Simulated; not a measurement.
MgTe (rock salt, space group No. 225) under volume change, the unnamed program at the PBEsol level (PAW), scaled uniformly.

```tsv
V (Å³/atom)	E − E(relaxed) (meV/atom)	P (GPa)	gap on the k-mesh (eV)
23.430	[?]	[?]	[?]
24.202	16.1	3.52	0.48
24.975	[?]	[?]	[?]
25.747	0.0	0.00	0.45
26.519	3.4	-1.39	0.44
27.292	13.0	-2.57	0.42
28.064	28.0	-3.59	0.41
```

Task: Fill in the missing entries.

Result: 
- 24.975, E − E(relaxed) (meV/atom): 3.8
- 24.975, P (GPa): 1.62
- 24.975, gap on the k-mesh (eV): 0.46
- 23.430, E − E(relaxed) (meV/atom): 38.2
- 23.430, P (GPa): 5.74
- 23.430, gap on the k-mesh (eV): 0.49

Task: What does a third-order Birch–Murnaghan fit give for V₀, B₀ and B′?

Result: V₀ = 25.75 Å³/atom, B₀ = 49.9 GPa, B′ = 4.2.

Task: How does the gap respond to pressure near equilibrium?

Result: dE_g/d ln V ≈ -0.5 eV, so dE_g/dP = −(dE_g/d ln V)/B₀ ≈ 9.5 meV/GPa (for the gap sampled on this mesh).

Space group Fm-3m (rock salt). The cell is a constructed one: a structure type filled with these elements; the Crystallography Open Database copy checked does not list it. COD files the formula under space group No. 186, so this cell is another polymorph or a model. Its standing as an ambient phase is unchecked. The cell was relaxed with PBEsol under the symmetry of its start; its stability against distortions is not shown here. Spin–orbit coupling is left out wherever it is not named.

Potentials: the later of the program's two PAW sets.
